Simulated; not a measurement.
**Two-dimensional HfN4Si2, first-principles data**

HfN$_{4}$Si$_{2}$:
```yaml
crystal:
  lattice:
    - [3.04537, 0.00000, 0.00000]
    - [-1.52269, 2.63737, 0.00000]
    - [0.00000, 0.00000, 40.00000]
  atoms:
    - { symbol: N, position: [0.33333, 0.66667, 0.41364] }
    - { symbol: Si, position: [0.66667, 0.33333, 0.42559] }
    - { symbol: N, position: [0.66667, 0.33333, 0.46937] }
    - { symbol: Hf, position: [0.00000, 0.00000, 0.50000] }
    - { symbol: N, position: [0.33333, 0.66667, 0.53063] }
    - { symbol: Si, position: [0.33333, 0.66667, 0.57441] }
    - { symbol: N, position: [0.66667, 0.33333, 0.58636] }
```
The layer is periodic in x and y and isolated along z.

Method: the unnamed program at the PBE level (PAW). Lattice and atoms are relaxed at this level; other levels are named.

**Structure**

```
Quantity                                    Result
-------------------------------------  -----------
In-plane lattice                       a = 3.045 Å
Distance between the outermost nuclei       6.91 Å
```

**Electronic structure**

```
Quantity                                                                                       Value
--------------------------------------------------------------------  ------------------------------
Band gap                                                                          1.11 eV (indirect)
Valence-band maximum                                                                            at Γ
Conduction-band minimum                                                                         at M
Ionisation potential (Kohn–Sham)                                                             6.28 eV
Electron affinity (Kohn–Sham)                                                                5.16 eV
Electron effective mass, in the valley at M                           0.19 along x, 1.2 along y (mₑ)
Electron effective mass with spin–orbit coupling, in the valley at M  0.19 along x, 1.2 along y (mₑ)
Hole effective mass with spin–orbit coupling, in the valley at Γ                             0.46 mₑ
Gap with spin–orbit coupling                                                                 1.08 eV
```

Space group P-3m1 (MA2Z4 (octahedral core, outer Z over the far inner Z)-type). The layer was typed in or built on a layer type; whether it exists free-standing was not checked. Symmetry was held in the PBE relaxation; its stability against distortions is not shown here. No spin polarisation was allowed. Spin–orbit coupling is left out wherever it is not named.

Potentials: the later of the program's two PAW sets.
